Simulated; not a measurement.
A starting guess for ZnO:

```xyz
4
Lattice="3.1375 0.0000 0.0000 -1.5688 2.7172 0.0000 0.0000 0.0000 5.1385" Properties=species:S:1:pos:R:3 pbc="T T T"
Zn     1.5688     0.9057     0.0000
Zn     0.0000     1.8114     2.5693
O      1.5688     0.9057     3.2126
O      0.0000     1.8114     0.6433
```

**Question.** What pressure does r²SCAN in a plane-wave PAW code find here?

**Answer.** 13.3 GPa.

**Question.** Cell and atoms are relaxed under the start's symmetry. What changes?

**Answer.** The volume grows by 7.8 % and the energy changes by -34 meV/atom; space group P6_3mc. Structure at the end of this first relaxation, on a 9×9×5 k-mesh:
```xyz
4
Lattice="3.2347 0.0000 0.0000 -1.6173 2.8013 0.0000 0.0000 0.0000 5.2121" Properties=species:S:1:pos:R:3 pbc="T T T"
Zn     1.6173     0.9338     0.0123
Zn     0.0000     1.8676     2.6184
O      1.6173     0.9338     3.2463
O      0.0000     1.8676     0.6402
```

Symmetry was held in the r²SCAN relaxation.

Potentials: the later of the program's two PAW sets.
